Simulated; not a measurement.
**Computed properties of CoSi₂**

CoSi$_{2}$:
```
CELL_PARAMETERS angstrom
      0.00000     3.76813     4.55727
      2.09180     0.00000     4.55727
      2.09180     3.76813     0.00000
ATOMIC_POSITIONS crystal
  Si 0.66698 0.33302 0.66698
  Si 0.33302 0.66698 0.33302
  Si 0.58302 0.91698 0.58302
  Si 0.91698 0.58302 0.91698
  Co 0.00000 0.00000 0.00000
  Co 0.25000 0.25000 0.25000
```

Space group Fddd (No. 70); conventional cell a = 4.184 Å, b = 7.536 Å, c = 9.115 Å, α = β = γ = 90.00°.

Method: PBE in a plane-wave PAW code. Geometry: relaxed at this level of theory. Other levels are named where they apply.

Cell and energy:

```
Quantity                                                        Value
-----------------------------------------------------  --------------
Volume per atom                                              11.97 Å³
Density                                                    5.32 g/cm³
Formation energy from the elements (no fitted shifts)  -0.092 eV/atom
```

Electronic structure:

```
Quantity                                                                     Value
------------------------------------  --------------------------------------------
Electronic character                                             metallic (no gap)
Density of states at the Fermi level  0.53 states/eV per atom (mean over ±0.08 eV)
```

Magnetism:

```
Item                                               Value
--------------  ----------------------------------------
Magnetic order  non-magnetic (starting moments vanished)
```

Mechanics:

```
Quantity                              Value
----------------------------------  -------
Bulk modulus (Birch–Murnaghan fit)  168 GPa
Pressure derivative B′                  4.9
```

A made-up cell: these elements were put on the sites of a structure type; neither database checked (COD, Materials Project) lists it. It is not the phase usual at ambient conditions (space group No. 225). The PBE relaxation kept the symmetry of its start; its stability against distortions is not shown here. The workflow began spin-polarised and lost its moments. The references are the lowest solids computed at this level, not always the standard phases.

Potentials: the later of the program's two PAW sets.
